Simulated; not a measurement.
Starting cell, KNbO3 (tetragonal-perovskite type, space group P4mm):

```
KNbO3
1.0
    7.98536     0.00000     0.00000
    0.00000     3.99268     0.00000
    0.00000     0.00000     4.22274
Nb K O
2 2 6
Direct
  0.25000   0.50000   0.45861
  0.75000   0.50000   0.45861
  0.00000   0.00000   0.94096
  0.50000   0.00000   0.94096
  0.25000   0.50000   0.89285
  0.75000   0.50000   0.89285
  0.25000   0.00000   0.40679
  0.75000   0.00000   0.40679
  0.00000   0.50000   0.40679
  0.50000   0.50000   0.40679
```

The atoms are displaced by Q × the pattern below (from a DFPT mode at X = (0.5, 0.0, 0.0), largest move 1; Q in Å), at fixed cell. (q is in reciprocal vectors of the primitive cell; the cell shown is doubled to hold the pattern.)

| atom | x | y | z |
|---|---|---|---|
| Nb1 | -0.070 | 0.000 | 0.000 |
| Nb2 | 0.070 | 0.000 | 0.000 |
| K3 | 0.000 | 0.000 | -0.020 |
| K4 | 0.000 | 0.000 | 0.020 |
| O5 | -0.603 | 0.000 | 0.000 |
| O6 | 0.603 | 0.000 | 0.000 |
| O7 | 0.214 | 0.000 | 0.000 |
| O8 | -0.214 | 0.000 | 0.000 |
| O9 | 0.000 | 0.000 | 1.000 |
| O10 | 0.000 | 0.000 | -1.000 |

The numbers are results of PBE (plane waves to 420 eV, PAW, scalar-relativistic), not measurements. k mesh 4×8×8 (Γ-centred), Fermi-Dirac smearing 0.05 eV. The energy includes the smearing's −TS. Stress and pressure are positive under compression. KNbO3 is run without spin polarisation. KNbO3 was relaxed with its symmetry unable to fall. This is a high-temperature form of KNbO3. ΔE is measured from the undisplaced structure.

**Question.** Predict the ΔE (eV/cell) and P (GPa) at Q (Å) = -0.100, -0.083, -0.067, -0.050, -0.033, 0.017, 0.050, 0.083.

**Answer.** 
```csv
Q (Å),ΔE (eV/cell),P (GPa)
-0.100,0.0891,-0.04
-0.083,0.0618,-0.03
-0.067,0.0395,-0.02
-0.050,0.0222,-0.01
-0.033,0.0099,0.00
0.017,0.0025,0.00
0.050,0.0222,-0.01
0.083,0.0618,-0.03
```

(A displaced cell: forces are minus the slopes of the energy, force constants its curvatures, and phonons follow from these.)
